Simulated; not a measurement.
According to the unnamed program at the HSE06 level (PAW), GaAs in the wurtzite structure (P6_3mc) relaxes to a = 4.007 Å, c = 6.599 Å. Ga has 4 nearest neighbours from 2.46 Å (tetrahedral); As has 4 nearest neighbours from 2.46 Å (tetrahedral).

It is gapped at this level: 1.29 eV (direct). The valence maximum lies at Γ and the conduction minimum at Γ. Gap from HSE06 with spin–orbit coupling: 1.17 eV (at the special points and the edges found without it).

An equation-of-state fit gives a bulk modulus of 71.9 GPa. Bader charges are Ga +0.82, As -0.82 e.

The cell is a constructed one: a structure type filled with these elements; the Crystallography Open Database copy checked does not list it. It is not the phase usual at ambient conditions (space group No. 216). Symmetry was held in the HSE06 relaxation; its stability against distortions is not shown here. The hybrid was solved on a coarse mesh, the path and, where they were found, the r²SCAN edge points; its band edges are the extreme levels among these. Spin–orbit coupling is left out wherever it is not named.

Potentials: the later of the program's two PAW sets.
